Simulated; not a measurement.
One crystal and one scan (scan of one atom of the cell) at two levels, PBE (plane waves to 420 eV, PAW, scalar-relativistic) and r2SCAN (plane waves to 500 eV, PAW, scalar-relativistic), each from its own relaxed cell, both on a Γ-centred 16×16×16 k mesh. The cell shown is that of PBE.

Relaxed NbP (NbAs type, space group I4_1md):

```
CELL_PARAMETERS angstrom
     -1.67354     1.67354     5.71338
      1.67354    -1.67354     5.71338
      1.67354     1.67354    -5.71338
ATOMIC_POSITIONS crystal
  Nb 0.99928 0.99928 0.00000
  Nb 0.74928 0.24928 0.50000
  P  0.41672 0.41672 0.00000
  P  0.16672 0.66672 0.50000
```

Scan: atom 4 (P, nearest neighbour Nb at 2.542 Å; its periodic images, 3.3 Å or more away, move with it) is displaced along Cartesian x, direction (1.000, 0.000, 0.000) in Cartesian axes, by s. The other atoms stay.

E stands for the smeared free energy. NbP is run without spin polarisation. NbP was placed on the NbAs prototype; in this space group it isn't among the measured cells at hand, so whether it has been observed is unchecked. NbP was relaxed with its symmetry unable to fall. With partly filled bands, energies and forces of such displacements shift with the k mesh and the smearing. Percentages come from the unrounded values. Both scans cover s from -0.760 to 0.760 Å.

```tsv
quantity	PBE	r2SCAN	PBE − r2SCAN
Lattice constant a (Å)	3.347	3.340	+0.007 (+0.2 %)
Lattice constant c (Å)	11.43	11.45	-0.02 (-0.2 %)
Relaxed volume (Å³/atom)	16.00	15.96	+0.04 (+0.2 %)
Energy at s = 0.760 Å (meV/cell)	3943	3982	-39 (-1.0 %)
Force along the line at s = -0.760 Å (eV/Å)	9.590	9.689	-0.099 (-1.0 %)
Force constant k = d²E/ds² at s = 0 (finite differences) (eV/Å²)	12.67	12.45	+0.22 (+1.7 %)
```

PBE gives the higher value for: lattice constant a; force constant k = d²E/ds² at s = 0. They agree on: lattice constant c (within 0.2 %); relaxed volume (within 0.6 %); energy at s = 0.760 Å (within 1.5 %); force along the line at s = -0.760 Å (within 1.5 %). (PBE) At this level the bands of NbP touch or barely overlap. (r2SCAN) At this level the bands of NbP touch or barely overlap. Both give the same symmetry of the curve: even: the same for both signs. Neither level is exact: the differences show how much the result hangs on the functional.

ΔE (meV/cell), each from the undisplaced structure of its own level:

```json
[
 {"s (Å)": "-0.760", "PBE": "3943", "r2SCAN": "3982"},
 {"s (Å)": "-0.608", "PBE": "2570", "r2SCAN": "2591"},
 {"s (Å)": "-0.456", "PBE": "1430", "r2SCAN": "1434"},
 {"s (Å)": "-0.304", "PBE": "614", "r2SCAN": "610"},
 {"s (Å)": "-0.152", "PBE": "146", "r2SCAN": "143"},
 {"s (Å)": "0.000", "PBE": "0", "r2SCAN": "0"},
 {"s (Å)": "0.152", "PBE": "146", "r2SCAN": "143"},
 {"s (Å)": "0.304", "PBE": "614", "r2SCAN": "610"},
 {"s (Å)": "0.456", "PBE": "1430", "r2SCAN": "1434"},
 {"s (Å)": "0.608", "PBE": "2570", "r2SCAN": "2591"},
 {"s (Å)": "0.760", "PBE": "3943", "r2SCAN": "3982"}
]
```

(A displaced cell: forces are minus the slopes of the energy, force constants its curvatures, and phonons follow from these.)
